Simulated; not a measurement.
PbSe (rock salt, space group No. 225) at seven volumes, the unnamed program at the PBE level (PAW), scaled uniformly. One row is withheld.

```json
[
 {"V (Å³/atom)": "27.336", "P (GPa)": "5.44", "gap on the k-mesh (eV)": "0.12"},
 {"V (Å³/atom)": "28.237", "P (GPa)": "?", "gap on the k-mesh (eV)": "?"},
 {"V (Å³/atom)": "29.138", "P (GPa)": "1.53", "gap on the k-mesh (eV)": "0.34"},
 {"V (Å³/atom)": "30.040", "P (GPa)": "0.01", "gap on the k-mesh (eV)": "0.43"},
 {"V (Å³/atom)": "30.941", "P (GPa)": "-1.29", "gap on the k-mesh (eV)": "0.51"},
 {"V (Å³/atom)": "31.842", "P (GPa)": "-2.38", "gap on the k-mesh (eV)": "0.59"},
 {"V (Å³/atom)": "32.743", "P (GPa)": "-3.32", "gap on the k-mesh (eV)": "0.65"}
]
```

Fit the shown pressures and predict the withheld one.

P = (3/2)B₀(x^(7/2) − x^(5/2))[1 + (3/4)(B′ − 4)(x − 1)] with x = (V₀/V)^(2/3). Least squares on the six rows gives V₀ = 30.045 Å³/atom, B₀ = 46.7 GPa, B′ = 4.43. At V = 28.237, x = 1.0422 and P = 3.33 GPa. The run itself gave 3.33 GPa.

Do the same for the gap.

A parabola in y = ln(V/V₀) gives E_g = 0.43 + (2.9)y + (-4)y² eV; at y = -0.0621 that is 0.23 eV. The run gave 0.23 eV.

Space group Fm-3m (rock salt). The cell was relaxed with PBE under the symmetry of its start. Scalar-relativistic: spin–orbit coupling is off unless named, which matters more the heavier the elements.

Potentials: the later of the program's two PAW sets.
